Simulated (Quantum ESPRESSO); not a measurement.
```
AlSr3FO4
1.0
   -3.41789     3.41789     5.63131
    3.41789    -3.41789     5.63131
    3.41789     3.41789    -5.63131
Sr Al O F
6 2 8 2
Direct
  0.83126   0.33126   0.16252
  0.16874   0.66874   0.83748
  0.33126   0.16874   0.50000
  0.66874   0.83126   0.50000
  0.25000   0.25000   0.00000
  0.75000   0.75000   0.00000
  0.75000   0.25000   0.50000
  0.25000   0.75000   0.50000
  0.50583   0.00583   0.21550
  0.49417   0.99417   0.78450
  0.00583   0.79033   0.50000
  0.99417   0.20967   0.50000
  0.79033   0.29033   0.78450
  0.20967   0.70967   0.21550
  0.29033   0.50583   0.50000
  0.70967   0.49417   0.50000
  0.50000   0.50000   0.00000
  0.00000   0.00000   0.00000
```
The cell comes from the Materials Project (a computed structure). It is Sr3AlO4F in I4/mcm; whether this form has been observed was not checked. Stability against distortions was not tested.

A lattice sum over point charges, one formal value an element (Sr +2, Al +3, O -2, F -1), with no Sternheimer factor, costs far less than a self-consistent run. Taken along the main axis of each site's self-consistent tensor, it gives:

```tsv
site	V along that axis, point charges (a.u.)
Sr1 (atoms 1, 2, 3, 4)	0.007
Sr2 (atoms 5, 6)	0.008
Al (atoms 7, 8)	-0.030
O (atoms 9, 10, 11, 12, 13, 14, …)	-0.049
F (atoms 17, 18)	-0.014
```

How do the values of a PBE PAW density (pw.x of a modified build of Quantum ESPRESSO, JTH datasets) with the all-electron reconstruction of Petrilli and co-workers compare?


```tsv
site	Vzz, PAW (a.u.)	PAW over point charges
Sr1	0.305	44
Sr2	0.469	62
Al	-0.158	5.2
O	-0.210	4.3
F	0.073	-5.4
```
Along that axis the sign differs on F.  Cores are frozen. Against all-electron runs on small test molecules, this scheme's |Vzz| missed by −7 % on Al, −2 to +6 % on O, −6 to +4 % (−29 % in KF) on F. Sr had no test against all-electron runs.
